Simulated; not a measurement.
Al2Se3 in space group Cc (No. 9; Pearson symbol mS20), PBE (plane waves, PAW), all energies at zero smearing, with the estimated change up to a 700 eV cutoff added, with one set of potentials and settings (totals compare only within such a set). Cell of 10 atoms (4 Al, 6 Se): -34973.005 eV.

| element | reference phase | E (eV/atom) |
|---|---|---|
| Al | Fm-3m, 1 atoms in the cell | -537.5055 |
| Se | P3_121, 3 atoms in the cell | -5469.0896 |

Formation energy per atom, worked out: (-34973.005 − 4×(-537.5055) − 6×(-5469.0896))/10 = -0.844 eV/atom (-81 kJ per mol of atoms), at 0 K, without zero-point energy or fitted corrections.

The first step of the workflow began from a Materials Project structure, measured or hypothetical; the Crystallography Open Database files this formula in space group No. 9, but the cells were not matched. Its standing as an ambient phase is unchecked. The cell was relaxed with PBE under the symmetry of its start; its stability against distortions is not shown here. The references are the lowest solids computed at this level, not always the standard phases.

Potentials: the earlier of the program's two PAW sets.
